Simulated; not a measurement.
# Relaxing SnC2

These are results of an electronic-structure code, DFT r2SCAN, scalar-relativistic, plane waves, PAW, not measurements. Run with 500 eV cutoff, 16×16×16 k-mesh, Gaussian smearing of 0.10 eV, no spin polarisation.

What was changed in CaC2: Ca → Sn on all its sites, cell and atoms relaxed.

Input:

```yaml
crystal:
  lattice:
    - [-1.6844041551, 2.140180412, 3.055441196]
    - [1.6844041551, -2.140180412, 3.055441196]
    - [1.6844041551, 2.140180412, -3.055441196]
  atoms:
    - { symbol: Sn, position: [0.0, 0.0, 0.0] }
    - { symbol: C, position: [0.3458589365, 0.5, 0.8458589365] }
    - { symbol: C, position: [0.6541410635, 0.5, 0.1541410635] }
basis:
  ecutwfc: 500
kpoints:
  mp_grid: { grid: [16, 16, 16] }
hamiltonian:
  xc: r2scan
scf:
  occupations: { method: gaussian, width: 0.1 }
output:
  forces: true
  stress: true
  eigenvalues: true
relax:
  adjacent_minimum: "off"
  f_tol: 0.01
  max_steps: 60
  cell: { stress_tol: 0.1 }
```

F is the free energy. Steps run on the plane waves of an earlier cell, but the last one, and at times one on the way, on a freshly chosen basis, so a repeated geometry can differ a little in energy.

Steps:

| step | F − F(1) (eV) | largest force component (eV/Å) | V (Å³/atom) | P (GPa) |
| --- | --- | --- | --- | --- |
| 1 | 0.0000 | 0.067 | 14.686 | -0.07 |
| 2 | -0.0005 | 0.071 | 14.553 | 0.14 |
| 3 | -0.0012 | 0.045 | 14.514 | 0.15 |
| 4 | -0.0012 | 0.009 | 14.477 | -0.49 |
| 5 | -0.0016 | 0.004 | 14.402 | 0.07 |
| 6 | -0.0016 | 0.050 | 14.419 | -0.06 |
| 7 | -0.0016 | 0.001 | 14.413 | 0.00 |
| 8 | -0.0015 | 0.001 | 14.413 | 0.01 |

Relaxed structure:

```cif
data_structure
_symmetry_space_group_name_H-M 'P 1'
_symmetry_Int_Tables_number 1
_cell_length_a 4.0454
_cell_length_b 4.0454
_cell_length_c 4.0454
_cell_angle_alpha 130.641
_cell_angle_beta 116.037
_cell_angle_gamma 84.821
_cell_volume 43.24
loop_
_atom_site_label
_atom_site_type_symbol
_atom_site_fract_x
_atom_site_fract_y
_atom_site_fract_z
_atom_site_occupancy
Sn1 Sn 0.00000 0.00000 0.00000 1
C1 C 0.34557 0.50000 0.84557 1
C2 C 0.65443 0.50000 0.15443 1
```

The structure is orthorhombic, space group Immm (No. 71). The conventional cell has a = 3.378 Å, b = 4.285 Å, c = 5.974 Å, α = 90.00°, β = 90.00°, γ = 90.00°. Around Sn (site symmetry mmm) lie 4 C at 2.25 Å. Around C (site symmetry m2m) lie 1 C at 1.32 Å.

The run converged. The run took of the order of 3 core-minutes.